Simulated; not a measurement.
## Bi2TeSe2, relaxation

input.yaml:

```yaml
crystal:
  lattice:
    - [6.51141518, 3.84693948, 0.0037199]
    - [-2.12437209, 3.76709159, 0.04284828]
    - [2.12504663, 1.37096448, 9.65048855]
  atoms:
    - { symbol: Bi, position: [0.085625, 0.476073, 0.214222] }
    - { symbol: Bi, position: [0.62244, 0.987763, 0.201742] }
    - { symbol: Bi, position: [0.412167, 0.037948, 0.813212] }
    - { symbol: Bi, position: [0.903683, 0.520666, 0.803591] }
    - { symbol: Se, position: [0.300595, 0.56842, 0.618842] }
    - { symbol: Se, position: [0.83235, 0.010783, 0.625935] }
    - { symbol: Se, position: [0.195578, 0.034518, 0.413011] }
    - { symbol: Se, position: [0.701719, 0.493069, 0.369453] }
    - { symbol: Te, position: [0.979233, 0.93228, 0.009785] }
    - { symbol: Te, position: [0.484447, 0.541793, 0.998827] }
kpoints:
  mp_grid: { grid: [3, 4, 2], shift: [0.5, 0.0, 0.0] }
magnetization:
  spin_polarized: false
scf:
  occupations: { method: gaussian, width: 0.0237 }
  lower_state_search: "off"
hamiltonian:
  pseudopotentials: { kind: paw }
  xc: r2scan
basis:
  ecutwfc: 500
  fft_grid_basis: typed
relax:
  max_steps: 40
output:
  forces: true
  stress: true
  eigenvalues: true
  bader: false
  populations: true
  elf: true
  write_potential: true
  volumetric_format: npy
  dos:
    e_range: [-12, 8]
    de: 0.05
    projected: { site_lists: { Bi: [Bi], Se: [Se], Te: [Te] } }
    method: { smearing: { sigma: 0.1, scheme: gaussian } }
  write_density: true
checkpoint:
  read: saved_state
```

Run with:

```bash
dft run input.yaml --threads 2 --pin off --max-ram 2560MiB --backend cpu --events-out ev --progress --plain --runs-dir out
```

Origin of the cell: a known structure type with other elements, at an estimated volume, so it need not be a known compound.

The saved state is a converged single point of the same cell.

Steps:

```csv
step,ΔF (meV/atom),max force component (eV/Å),SCF iterations,step was
1,0.0,2.461,7,accepted
2,-156.3,1.124,7,accepted
3,-200.4,0.410,6,accepted
4,-211.0,0.196,7,accepted
5,-214.1,0.017,7,accepted
6,-214.1,0.005,7,accepted
```

The starting structure.

Space group P1 (No. 1); the run's cell has a = 7.563 Å, b = 4.325 Å, c = 9.976 Å, α = 88.59°, β = 75.30°, γ = 88.85°. Shortest distances: Bi–Se 2.83 Å, Bi–Te 2.89 Å, Se–Se 3.02 Å.

After:

Space group P-1 (No. 2); the run's cell has a = 7.563 Å, b = 4.325 Å, c = 9.976 Å, α = 88.59°, β = 75.30°, γ = 88.85°. Shortest distances: Bi–Se 2.87 Å, Bi–Te 3.23 Å, Se–Se 3.51 Å.

```xyz
10
Lattice="6.5114 3.8469 0.0037 -2.1244 3.7671 0.0428 2.1250 1.3710 9.6505" Properties=species:S:1:pos:R:3 pbc="T T T"
Bi    0.0338    2.5531    2.1586
Bi    2.2276    6.3606    2.1793
Bi    4.2936    2.7375    7.6496
Bi    6.4877    6.5439    7.6745
Se    2.1349    3.9866    6.2336
Se    6.4517    4.0260    6.2154
Se    2.1918    1.3005    3.5726
Se    4.3858    5.1084    3.5954
Te    4.3918    7.6678    0.1131
Te    4.3222    5.2324    9.7402
```

| Item | Value |
| --- | --- |
| Free energy lowered by | 214.1 meV/atom |
| Final pressure | -0.27 GPa |
| Relaxation steps listed | 6 |

Caveats: no spin-orbit coupling, though heavy elements are present; the SCF threshold is looser than advised for a stress.

It ran for 12 min on 2 threads of Arm Neoverse N1, with other jobs on the host, peak memory 1.6 GiB, from a saved density.
